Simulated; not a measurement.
# Na2B3: balancing the decomposition

Method: DFT PBE, scalar-relativistic, plane waves, PAW. Settings: cutoff 420 eV, Γ-centred meshes spaced at most about 0.3 Å⁻¹, and about 0.25 Å⁻¹ or finer for metals (2π included), Gaussian smearing. No spin polarisation.

The zero of energy is the elements' standard structures at the same level; no fitted shifts are applied.

Temperature and zero-point effects are left out.

A trial structure of Na2B3 (reached from: close-packed layers stacked ABABC; relaxed: space group P-3m1 (No. 164), a = 2.987 Å, c = 8.674 Å) has a formation energy of 0.440 eV/atom. It holds B–B nets (shortest 1.79 Å). At its composition the lowest mixture among the elements and 3 reference phases computed alike (others may be missing) consists of these:

| phase | source | ΔE_f (eV/atom) |
| --- | --- | --- |
| Na (solid) | element | -0.001 |
| Na3B20 (Cmmm) | Materials Project | -0.060 |

The lowest database cell of Na (-0.001) lies slightly below the reference, hence the non-zero entry.

Question: Write the balanced decomposition and find its energy per atom, per formula unit and per mole of formula units.

Answer: Balancing Na and B gives 20 Na2B3 → 31 Na + 3 Na3B20. The left side holds 100 atoms, and the products take 31/100 (Na) and 69/100 (Na3B20) of them. The mixture therefore lies at 31/100 × (-0.001) + 69/100 × (-0.060) = -0.042 eV/atom. The reaction energy is -0.042 − (0.440) = -0.482 eV/atom. Times 5 atoms that is -2.410 eV per Na2B3, and times 96.485 it is -233 kJ per mole of Na2B3. Decomposition is downhill, so the trial structure is unstable against this mixture.
